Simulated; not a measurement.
MgZn3O4:
```cif
data_Mg2O8Zn6
_chemical_formula_sum 'Mg2 O8 Zn6'
_space_group_name_H-M_alt 'P63mc'
_space_group_IT_number 186
_space_group_name_Hall 'P 6c -2c'
_cell_length_a 6.56698
_cell_length_b 6.56698
_cell_length_c 5.26651
_cell_angle_alpha 90.000
_cell_angle_beta 90.000
_cell_angle_gamma 120.000
loop_
_atom_site_label
_atom_site_type_symbol
_atom_site_symmetry_multiplicity
_atom_site_Wyckoff_symbol
_atom_site_fract_x
_atom_site_fract_y
_atom_site_fract_z
_atom_site_occupancy
Mg1 Mg 2 b 0.66667 0.33333 0.00164 1
O1 O 2 b 0.66667 0.33333 0.38089 1
Zn1 Zn 6 c 0.16579 0.33158 0.00146 1
O2 O 6 c 0.16768 0.33537 0.38303 1
```

Relaxed at zero pressure with plane-wave PAW PBE.

Q: The volume is raised by 3 % and shape and atoms relax at that volume. What pressure results, and how do the axes share the change?

A: -3.5 GPa; a 1.0 %, b 1.0 %, c 1.1 %; the energy rises by 4 meV/atom.

Q: The gap sampled on the k-mesh is 1.39 eV before. And after?

A: 1.32 eV.

Q: Give the new structure.

A: 
Space group P6₃mc (No. 186); a = 6.6300 Å, b = 6.6300 Å, c = 5.3218 Å, α = 90.00°, β = 90.00°, γ = 120.00°

```json
[
 {"atom": "Mg", "site": "2b", "symmetry": "3m.", "x": "0.6667", "y": "0.3333", "z": "0.0017"},
 {"atom": "O", "site": "2b", "symmetry": "3m.", "x": "0.6667", "y": "0.3333", "z": "0.3811"},
 {"atom": "Zn", "site": "6c", "symmetry": ".m.", "x": "0.1657", "y": "0.3314", "z": "0.0016"},
 {"atom": "O", "site": "6c", "symmetry": ".m.", "x": "0.1676", "y": "0.3351", "z": "0.3828"}
]
```

The phase is kept; no other phase was compared at this pressure.

Space group P6_3mc. The start of the workflow was typed in or built on a structure type; neither database checked (COD, Materials Project) lists it. Its standing as an ambient phase is unchecked. The cell was relaxed with PBE under the symmetry of its start; whether a distortion lowers the energy is not shown.

Potentials: the earlier of the program's two PAW sets.
